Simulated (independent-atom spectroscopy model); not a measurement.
**Ion backscattering of Cs₂RbPrCl₆**

Material: Cs₂RbPrCl₆, density 2.848 g/cm³ (from a DFT-relaxed cell). Calculated for a thin film: kinematic factor at the mean atomic weight, Rutherford cross section in the laboratory frame with L'Ecuyer screening, area = atoms × cross section. Energy loss, isotope splitting and nuclear resonances are left out, resolution is ideal, and atoms about as light as the ion give no peak.

Conditions: 2 MeV ⁴He ions, scattering angle 165°.

```tsv
energy (keV)	assignment	relative intensity	kinematic factor	cross section (b/sr)
1281	Cl	28.2	0.6403	0.377
1663	Rb	22.7	0.8317	1.82
1777	Cs	100.0	0.8883	4.01
1789	Pr	57.5	0.8943	4.61
```
